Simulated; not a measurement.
# La₂Ga₄Cu: settings compared

The input file (plane waves):

```yaml
crystal:
  lattice:
    - [0.0, 4.591562, 0.0]
    - [4.591562, 0.0, 0.0]
    - [2.295781, 2.295781, -7.144946]
  atoms:
    - { symbol: La, position: [0.351, 0.351, 0.298] }
    - { symbol: La, position: [0.649, 0.649, 0.702] }
    - { symbol: Cu, position: [0.0, 0.0, 0.0] }
    - { symbol: Ga, position: [0.5, 0.0, 0.0] }
    - { symbol: Ga, position: [0.0, 0.5, 0.0] }
    - { symbol: Ga, position: [0.75, 0.25, 0.5] }
    - { symbol: Ga, position: [0.25, 0.75, 0.5] }
  symmetry: { tolerance: 0.0003 }
kpoints:
  mp_grid: { grid: [4, 4, 4], shift: [0, 0, 0] }
magnetization:
  spin_polarized: false
scf:
  occupations: { method: fermi_dirac }
hamiltonian:
  pseudopotentials: { kind: paw }
  xc: pbesol
basis:
  ecutwfc: 420
output:
  forces: true
  stress: true
  eigenvalues: true
  write_density: true
  write_potential: true
  elf: true
  volumetric_format: npy
relax:
  max_steps: 40
  cell: {}
```

Run with:

```bash
dft run input.yaml --threads 1 --pin off --max-ram 2560MiB --backend cpu --events-out ev --progress --plain --runs-dir out
```

Origin of the cell: a known structure type with other elements, at an estimated volume, so it need not be a known compound.

The smearing width isn't typed, so it takes its default of 0.1 eV.

Output of this run (shortened):

```
SCF iter   1: F=—  HF=-33883.537022 eV  Δρ=7.58e-3  dr2=6.40e-2
SCF iter   2: F=—  HF=-33883.534150 eV  Δρ=6.28e-3  dr2=6.79e-2
SCF iter   3: F=—  HF=-33883.524143 eV  Δρ=2.35e-3  dr2=1.17e-2
SCF iter   4: F=—  HF=-33883.522319 eV  Δρ=8.76e-4  dr2=1.99e-3
SCF iter   5: F=—  HF=-33883.521717 eV  Δρ=2.86e-4  dr2=1.60e-4
SCF iter   6: F=—  HF=-33883.521716 eV  Δρ=1.14e-4  dr2=4.17e-5
SCF iter   7: F=—  HF=-33883.521696 eV  Δρ=4.41e-5  dr2=4.40e-6
SCF iter   8: F=—  HF=-33883.521696 eV  Δρ=3.11e-5  dr2=9.91e-7
SCF iter   9: F=—  HF=-33883.521696 eV  Δρ=9.45e-6  dr2=3.10e-7
SCF iter  10: F=-33883.521696 eV  HF=-33883.521696 eV  Δρ=2.38e-6  dr2=2.07e-8
relax step   1: F+E_penalty+E_count = -33883.521696 eV  Δ(F+E_penalty+E_count) = +0.000e0 eV  max|allowed force component| = 3.010e0 eV/Å  Δτ_max = 0.0000 Å  P = +10.621 GPa  Ω = 150.633 Å³ […]
relax step   2: F+E_penalty+E_count = -33884.564144 eV  Δ(F+E_penalty+E_count) = -1.042e0 eV  max|allowed force component| = 4.841e-1 eV/Å  Δτ_max = 0.1993 Å  P = +4.505 GPa  Ω = 159.004 Å³ […]
relax step   3: F+E_penalty+E_count = -33884.782265 eV  Δ(F+E_penalty+E_count) = -2.181e-1 eV  max|allowed force component| = 2.703e-1 eV/Å  Δτ_max = 0.0309 Å  P = +0.580 GPa  Ω = 169.067 Å³ […]
relax step   4: F+E_penalty+E_count = -33884.821551 eV  Δ(F+E_penalty+E_count) = -3.929e-2 eV  max|allowed force component| = 2.878e-2 eV/Å  Δτ_max = 0.0354 Å  P = -0.377 GPa  Ω = 172.213 Å³ […]
relax step   5: F+E_penalty+E_count = -33884.836237 eV  Δ(F+E_penalty+E_count) = -1.469e-2 eV  max|allowed force component| = 3.944e-2 eV/Å  Δτ_max = 0.0028 Å  P = -0.098 GPa  Ω = 171.524 Å³ […]
relax step   6: F+E_penalty+E_count = -33884.845199 eV  Δ(F+E_penalty+E_count) = -8.962e-3 eV  max|allowed force component| = 7.573e-3 eV/Å  Δτ_max = 0.0106 Å  P = -0.071 GPa  Ω = 171.716 Å³ […]
relax step   7: F+E_penalty+E_count = -33884.845290 eV  Δ(F+E_penalty+E_count) = -9.065e-5 eV  max|allowed force component| = 1.212e-3 eV/Å  Δτ_max = 0.0005 Å  P = -0.001 GPa  Ω = 171.512 Å³ […]
relax step   8: F+E_penalty+E_count = -33884.862693 eV  Δ(F+E_penalty+E_count) = -1.740e-2 eV  max|allowed force component| = 1.075e-3 eV/Å  Δτ_max = 0.0000 Å  P = +0.204 GPa  Ω = 171.512 Å³  stress off target by 5.14e-1 GPa […]
relax step   9: F+E_penalty+E_count = -33884.866720 eV  Δ(F+E_penalty+E_count) = -4.027e-3 eV  max|allowed force component| = 5.814e-3 eV/Å  Δτ_max = 0.0048 Å  P = +0.108 GPa  Ω = 172.170 Å³ […]
relax step  10: F+E_penalty+E_count = -33884.866973 eV  Δ(F+E_penalty+E_count) = -2.532e-4 eV  max|allowed force component| = 2.932e-3 eV/Å  Δτ_max = 0.0001 Å  P = -0.031 GPa  Ω = 172.691 Å³ […]
relax step  11: F+E_penalty+E_count = -33884.867141 eV  Δ(F+E_penalty+E_count) = -1.677e-4 eV  max|allowed force component| = 2.950e-3 eV/Å  Δτ_max = 0.0000 Å  P = -0.033 GPa  Ω = 172.691 Å³  stress off target by 4.24e-2 GPa […]
SCF 11 converged in 7 iterations: F = -33884.867141 eV  dr2 = 4.19e-11
basis re-selected at this cell: Δ(F+E_penalty+E_count) = -1.677e-4 eV, ΔP = -0.002 GPa vs the last step (what re-selecting the basis moved, of the pressure what is left beyond the Pulay corre […]
SCF converged after 7 iterations
Free energy (F): -33884.867141 eV
Harris-Foulkes:  -33884.867141 eV  (|F-HF|=5.09e-11)
Internal energy: -33884.738000 eV  (E = F + TS)
E sigma→0 (E₀):  -33884.802571 eV
Entropy (-TS):   -0.129141 eV (-18.449 meV/atom)
Fermi energy:    9.361328 eV
--- Per-component energies (eV) ---
  E_band       = -779.406984
  E_kinetic    = 1147.806505
  E_local      = -15739.462371  (includes V_loc(G=0)·N_el)
  E_nonlocal   = 2274.333008
  E_hartree    = 7188.322622
  E_xc         = -642.307822
  E_vxc        = -644.686274  (∫ρ·V_xc dr)
  E_paw        = -20063.803512  (= ΣΔE_a)
  E_vpaw       = -2194.042096  (= ΣTr[D̂ρ^β])
  E_aug_tail   = -0.000274  (compensation charges beyond the density's cutoff)
  E_ewald      = -8053.623289
  E_core_change = 3.997132  (= ΣΔE_core)
  E_smearing   = -0.129141  (= −TS)
  Σ components = -33884.867141   (vs F -33884.867141, Δ=0.00e0)
--- Forces (eV/Å), atoms counted from 1 ---
  atom   1  La     0.000000     0.000000     0.002950
  atom   2  La     0.000000     0.000000    -0.002950
  atom   3  Cu     0.000000    -0.000000     0.000000
  atom   4  Ga     0.000000     0.000000     0.000000
  atom   5  Ga    -0.000000     0.000000     0.000000
  atom   6  Ga     0.000000     0.000000     0.000000
  atom   7  Ga     0.000000     0.000000     0.000000
  max |Σ_I F_I| component: 0.0 eV/Å
--- Stress (GPa, compression-positive) ---
       -0.042357       0.000000       0.000000
        0.000000      -0.042357       0.000000
        0.000000       0.000000      -0.013753
  P = ⅓ Tr σ = -0.0328 GPa (-0.328 kbar)
--- Relaxed structure (9 steps of the walk, 9 accepted, 2 SCFs on fresh bases) ---
  F+E_penalty+E_count = -33884.867141 eV   max|allowed force component| = 2.950e-3 eV/Å   (the final SCF, on the basis selected at the relaxed cell)
  cell:  # Å, volume = 172.6910 Å³
    - [0.0, 4.589032, 0.0]
    - [4.589032, 0.0, 0.0]
    - [2.294516, 2.294516, -8.200258]
  atoms:
    - { symbol: La, position: [0.370907, 0.370907, 0.258186] }
    - { symbol: La, position: [0.629093, 0.629093, 0.741814] }
    - { symbol: Cu, position: [0.0, 0.0, 0.0] }
    - { symbol: Ga, position: [0.500000, 0.0, 0.0] }
    - { symbol: Ga, position: [0.0, 0.500000, 0.0] }
    - { symbol: Ga, position: [0.750000, 0.250000, 0.500000] }
    - { symbol: Ga, position: [0.250000, 0.750000, 0.500000] }
```

The same input was run again with these changes:

1. `basis.ecutwfc` 420 → "33.1 Ry"; `scf.algorithm` default → direct_min; `scf.occupations.method` fermi_dirac → tetrahedron_uncorrected
2. `scf.occupations.method` fermi_dirac → tetrahedron_uncorrected
3. `relax.f_tol` default → 0.005; `relax.max_displacement` default → 0.05; `scf.mixing.preconditioner` default → kerker
4. `hamiltonian.dispersion` default → d3bj; `basis.ecutwfc` 420 → "300 eV"; `scf.initial_density.chi_scale` default → 0.0

```
 run                       end  SCF iterations  volume (Å³/atom)  max force component (eV/Å)  moment (μB)  ΔE(σ→0) (meV/atom)
base                 converged              87             24.67                       0.003            –                   0
   1             input refused               0                 –                           –            –                   –
   2                 converged             108             24.70                       0.004            –               20.64
   3                 converged             116             24.65                       0.000            –               -0.02
   4  relaxation steps ran out             328                 –                           –            –                   –
```

Energies are compared only where functional, datasets, charge and starting cell are the same.

Caveats of the base run: no dispersion correction, so spacings can come out too large where layers or molecules are weakly bound; no moments, though an odd count or open d shells may carry them; no spin-orbit coupling, though heavy elements are present; the k mesh is coarse if the cell is a metal; the relaxation held the start's symmetry, so the end may be a saddle point.

Run 2: forces and stress under tetrahedra may miss the slope of the energy.

Time of the base run: 60 s on 1 thread of Intel(R) Xeon(R) Gold 6455B (Sapphire Rapids) (shared host), peak memory 0.56 GiB, from the program's own first density.
